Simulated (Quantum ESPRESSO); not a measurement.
```xyz
10
Lattice="2.2302 1.2876 4.7270 -2.2302 1.2876 4.7270 0.0000 -2.5752 4.7270" Properties=species:S:1:pos:R:3 pbc="T T T"
Al     0.0000     0.0000     7.0905
Al     0.0000     0.0000     0.0000
B      0.0000     0.0000    10.6357
B      0.0000     0.0000     3.5452
O      0.6910     1.3784     5.9087
O     -0.6910    -1.3784     8.2722
O     -1.5392    -0.0907     5.9087
O      1.5392     0.0907     8.2722
O      0.8482    -1.2876     5.9087
O     -0.8482     1.2876     8.2722
```
The cell was made here from a computed Materials Project entry: strained by +2 % along the unique axis and by -1 % across it, atoms relaxed (PBE without dispersion, pw.x of a modified build of Quantum ESPRESSO, symmetry kept). The parent is AlBO3 in R-3c; whether this form has been observed was not checked. Stability against distortions was not tested.

A lattice sum over point charges, one formal value an element (Al +3, B +3, O -2), with no Sternheimer factor, costs far less than a self-consistent run. Taken along the main axis of each site's self-consistent tensor, it gives:

```
site                         V along that axis, point charges (a.u.)
---------------------------  ---------------------------------------
Al (atoms 1, 2)                                               -0.031
B (atoms 3, 4)                                                 0.278
O (atoms 5, 6, 7, 8, 9, 10)                                   -0.218
```

Question: How do the values of PBE PAW (JTH datasets; density from pw.x of Quantum ESPRESSO, gradients reconstructed from it by a script) compare?

Answer: 
```
site  Vzz, PAW (a.u.)  PAW over point charges
----  ---------------  ----------------------
Al             -0.066                     2.1
B               0.363                     1.3
O              -0.860                     3.9
```
  Cores are frozen. Against all-electron runs on small test molecules, this scheme's |Vzz| missed by −7 % on Al, +19 % on B, −2 to +6 % on O.
